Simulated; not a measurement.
InP in space group P6_3mc (No. 186; In on 2a, In on 2b, P on 2a, P on 2b) at seven volumes, HSE06 (plane waves, PAW), shape and atoms relaxed at each. One row is withheld.

| V (Å³/atom) | P (GPa) | gap on the k-mesh (eV) |
|---|---|---|
| 23.376 | 8.06 | 1.98 |
| 24.146 | 4.92 | 1.79 |
| 24.917 | ? | ? |
| 25.687 | -0.01 | 1.41 |
| 26.458 | -1.92 | 1.23 |
| 27.229 | -3.54 | 1.04 |
| 27.999 | -4.92 | 0.87 |

Problem. Fit the shown pressures and predict the withheld one.

Solution. Third-order Birch–Murnaghan: P = (3/2)B₀(x^(7/2) − x^(5/2))[1 + (3/4)(B′ − 4)(x − 1)] with x = (V₀/V)^(2/3). Least squares on the six rows gives V₀ = 25.685 Å³/atom, B₀ = 69.20 GPa, B′ = 4.50. At V = 24.917, x = 1.0204 and P = 2.25 GPa. The run itself gave 2.25 GPa.

Problem. Do the same for the gap.

Solution. A parabola in y = ln(V/V₀) gives E_g = 1.41 + (-6.2)y + (-1)y² eV; at y = -0.0304 that is 1.60 eV. The run gave 1.60 eV.

A made-up cell: these elements were put on the sites of a structure type; the Crystallography Open Database copy checked does not list it. It is not the phase usual at ambient conditions (space group No. 216). The HSE06 relaxation kept the symmetry of its start; whether a distortion lowers the energy is not shown. Scalar-relativistic: spin–orbit coupling is off unless named, which matters more the heavier the elements.

Potentials: the later of the program's two PAW sets.
